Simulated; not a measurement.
SrTe:
```
CELL_PARAMETERS angstrom
      0.00000     3.30349     3.30349
      3.30349     0.00000     3.30349
      3.30349     3.30349     0.00000
ATOMIC_POSITIONS crystal
  Sr 0.00000 0.00000 0.00000
  Te 0.50000 0.50000 0.50000
```

Relaxed with PBEsol.

### Question
Decompose the optical modes at the zone centre into irreducible representations, and say which are infrared and Raman allowed.

### Answer
Point group m-3m: Γ_opt = T1u. Infrared: T1u. Raman: none.

### Question
Assign frequencies (DFPT, DFT-PBEsol with PAW potentials; without the LO–TO term).

### Answer
T1u 119 cm⁻¹.

Space group Fm-3m (rock salt). The cell was relaxed with PBEsol under the symmetry of its start; of distortions, only those at the zone centre were tested. Scalar-relativistic: spin–orbit coupling is off unless named, which matters more the heavier the elements.

Potentials: the later of the program's two PAW sets.
